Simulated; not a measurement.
**Notes on a calculation: zincblende-structured AcAs**

Level of theory: DFT, PBE, scalar-relativistic, no spin polarisation; plane waves to 600 eV with PAW datasets, Γ-centred 8×8×8 mesh, 0.05 eV Gaussian smearing. The datasets are the program's generated set soft_2.

The start was a prototype's sites filled with these elements, not a measured cell.

The start:

```
CELL_PARAMETERS angstrom
0.00000 3.58212 3.58212
3.58212 0.00000 3.58212
3.58212 3.58212 0.00000
ATOMIC_POSITIONS crystal
Ac 0.00000 0.00000 0.00000
As 0.25000 0.25000 0.25000
```

The first steps of the search for zero pressure:

```
run  level  k-mesh        kind  V (Å³/atom)  P (GPa)  gap on the mesh (eV)
  1    PBE   8×8×8  fixed cell        45.96     -1.6                  1.05
  2    PBE   8×8×8  fixed cell        45.46     -1.3                  1.06
```

(1) At which volume does PBE reach zero pressure?

Answer:

(1) 43.85 Å³/atom, about 4.6 % under the start.

The steps that followed:

```
run  level  k-mesh        kind  V (Å³/atom)  P (GPa)  E − E(final) (meV/atom)  gap on the mesh (eV)
  3    PBE   8×8×8  fixed cell        43.85      0.0                      0.0                  1.09
```

The final structure (symmetry read at 0.01 Å). Symmetry: F-43m, No. 216, cubic system. The conventional cell has a = 7.053 Å, b = 7.053 Å, c = 7.053 Å, α = 90.00°, β = 90.00°, γ = 90.00°. Ac (site symmetry -43m) has 4 As at 3.05 Å as nearest neighbours. Around As (site symmetry -43m) lie 4 Ac at 3.05 Å. (Neighbours are counted to 15 % beyond the shortest distance.)

At the final geometry the gap, band path included, is 1.09 eV. The equation of state gives B0 = 38 GPa and B0′ = 3.9. The elastic tensor is positive definite (smallest eigenvalue 3.8 GPa). Against the elements' standard states, run alike and uncorrected, the formation energy is -1.04 eV/atom. The runs in the table took roughly 0.8 core-minutes.

**What lies behind the numbers.**

Bader charges against formal ones: Ac +1.72 (+3), As −1.72 (−3). The cations give up 57 % of the formal charge; Bader charges stay under formal ones because the anions' density reaches into the cations' basins, the more so the higher the formal charge and the softer the anion.

Kohn–Sham gaps of semilocal functionals lie under measured ones, often by a third or more. For elements this heavy, spin–orbit coupling would shift levels and gaps; it isn't included here.

Hardware used for the timed run behind this: 2 threads of Arm Neoverse V1. The host was shared, and the program was a development build.
